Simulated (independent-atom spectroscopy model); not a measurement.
## X-ray reflectivity of Ti / Al₂O₃

Simulated: specular X-ray reflectivity by Parratt recursion with Névot-Croce roughness and Henke factors; no beam divergence or background; θ is the grazing angle of incidence, not 2θ. Photon energy 10000 eV; layers from the top.

| layer | density (g/cm³) | thickness (nm) | roughness of its top (nm) |
| --- | --- | --- | --- |
| Ti | 4.4 | 5.35 | 0.84 |
| Al₂O₃ | 3.95 | substrate | 0.49 |

```tsv
θ (°)	log₁₀ R
0.1	-0.02
0.15	-0.04
0.2	-0.06
0.25	-0.77
0.3	-1.34
0.35	-1.71
0.4	-2.01
0.45	-2.28
0.5	-2.53
0.55	-2.79
0.6	-3.04
0.65	-3.29
0.7	-3.54
0.75	-3.77
0.8	-3.97
0.85	-4.13
0.9	-4.27
0.95	-4.40
1	-4.54
1.05	-4.68
1.1	-4.85
1.15	-5.04
1.2	-5.26
1.25	-5.51
1.3	-5.79
1.35	-6.11
1.4	-6.41
1.45	-6.65
1.5	-6.76
1.55	-6.79
1.6	-6.82
1.65	-6.89
1.7	-6.99
1.75	-7.14
1.8	-7.34
1.85	-7.59
1.9	-7.89
1.95	-8.29
2	-8.79
```

The reflectivity stays below one half from 0.25° on. Away from its ends the grid shows no minima deeper than 0.02 in log₁₀ R, and log₁₀ R is -8.8 at 2°.
